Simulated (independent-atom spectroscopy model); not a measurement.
Calculated for a thin film: kinematic factor at the mean atomic weight, Rutherford cross section in the laboratory frame with L'Ecuyer screening, area = atoms × cross section. Energy loss, isotope splitting and nuclear resonances are left out, resolution is ideal, and atoms about as light as the ion give no peak. Conditions: 0.1 MeV ¹H ions, scattering angle 170°.

Problem. Which composition gives this spectrum?

```csv
energy (keV),relative intensity
56.0,1.3
77.9,85.7
87.9,100.0
92.4,77.4
```

In this model the signal per atom, relative to the largest, is 0.0168 for the peak at 56.0, 0.123 for the peak at 77.9, 0.431 for the peak at 87.9, 1.00 for the peak at 92.4.

A. LiV₂P₂O₈
B. Li₄VP₆O₁₈
C. LiV₃P₅O₁₉
D. LiVP₃O₉

Solution. D. Assignments: 56.0 Li, 77.9 O, 87.9 P, 92.4 V. Intensity over signal per atom gives Li 1.3/0.0168 ≈ 77, O 85.7/0.123 ≈ 700, P 100.0/0.431 ≈ 230, V 77.4/1.00 ≈ 77, in the ratio 1 : 9 : 3 : 1.
